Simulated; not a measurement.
Ag:
```xyz
3
Lattice="1.4457 0.8347 7.0675 -1.4457 0.8347 7.0675 0.0000 -1.6693 7.0675" Properties=species:S:1:pos:R:3 pbc="T T T"
Ag     0.0000     0.0000     0.0000
Ag     0.0000     0.0000    16.4894
Ag     0.0000     0.0000     4.7130
```

Relaxed with r²SCAN+D4. Special points in fractions of this cell's reciprocal vectors: Γ (0.000, 0.000, 0.000); T (0.500, 0.500, 0.500); H2 (0.824, 0.176, 0.500); H0 (0.500, -0.176, 0.176); L (0.500, 0.000, 0.000); S0 (0.338, -0.338, 0.000); S2 (0.662, 0.000, 0.338); F (0.500, 0.000, 0.500).

Q: List the band energies nearest the Fermi level at these points for r²SCAN+D4 in a plane-wave PAW code.

A: In eV from the Fermi level; about four levels below and three above (degenerate sets whole), none deeper than 8.9 eV; points with the same levels are listed once.

```json
[
 {"k": "Γ", "below": "-3.54 -3.54 -3.41 -3.40", "above": "8.30 8.32 15.92"},
 {"k": "T", "below": "-3.99 -3.99 -3.38 -3.38 -0.30", "above": "3.73 14.56 14.74"},
 {"k": "H2", "below": "-3.83 -3.49 -3.48 -3.37", "above": "3.51 3.53 3.64"},
 {"k": "L", "below": "-3.19 -3.19 -3.18 -0.03", "above": "1.32 1.36 5.14"},
 {"k": "S0", "below": "-3.83 -3.52 -3.42 -3.41", "above": "3.44 3.52 3.58"},
 {"k": "F", "below": "-3.26 -3.21 -3.18 -3.14", "above": "0.32 0.57 1.62"}
]
```

Space group R-3m (9R (Sm type)). The workflow started from a Materials Project entry (that database holds measured and hypothetical structures alike); the Crystallography Open Database copy checked does not list it. It is not the phase usual at ambient conditions (space group No. 225). Symmetry was held in the r²SCAN+D4 relaxation; its stability against distortions is not shown here. No spin polarisation was allowed. The pairwise dispersion correction was not fitted to metals. Scalar-relativistic: spin–orbit coupling is off unless named, which matters more the heavier the elements.

Potentials: the later of the program's two PAW sets.
